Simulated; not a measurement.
## Profile along the Cd–Te line in CdTe (rock salt)

CdTe (rock salt)

```cif
data_CdTe
_chemical_formula_sum 'Cd1 Te1'
_space_group_name_H-M_alt 'P 1'
_space_group_IT_number 1
_cell_length_a 4.25839
_cell_length_b 4.25839
_cell_length_c 4.25839
_cell_angle_alpha 60.000
_cell_angle_beta 60.000
_cell_angle_gamma 60.000
loop_
_space_group_symop_operation_xyz
  'x, y, z'
loop_
_atom_site_label
_atom_site_type_symbol
_atom_site_fract_x
_atom_site_fract_y
_atom_site_fract_z
_atom_site_occupancy
Cd1 Cd 0.50000 0.50000 0.50000 1
Te1 Te 0.00000 0.00000 0.00000 1
```

Fields along a shortest Cd–Te line of a {100} plane (3.01 Å), from Cd to Te, interpolated on the slice's grid (step about 0.2 Å). These are PBE-D3(BJ) (plane waves to 420 eV, PAW, scalar-relativistic) values and carry that method's errors. k mesh 13×13×13. These are valence fields of a PAW run, semicore shells included where kept as valence: close to a nucleus they are smooth pseudo fields. CdTe was relaxed with its symmetry unable to fall. Spin-orbit coupling is left out, though Te is heavy. The relaxation of CdTe began in Pnma and ended in this group. This is one of several known forms of CdTe; the measured ambient cells at hand have space group No. 216.

```csv
distance from Cd (Å),valence electron density (e/Å³),electron localisation function
0.00,26.58,x
0.30,18.15,x
0.60,5.78,0.51
0.90,0.99,0.29
1.20,0.29,0.16
1.50,0.24,0.42
1.81,0.39,0.64
2.11,0.79,0.52
2.41,3.88,0.23
2.71,12.40,x
3.01,17.55,x
```

x: too close to a nucleus for the ELF to mean much.

Density on the Cd–Te line (3.01 Å) at its density minimum, 1.4 Å from Cd: 0.23 e/Å³. ELF at that point: 0.3. ELF maximum in the middle third of the Cd–Te line: 0.64, 1.8 Å from Cd.
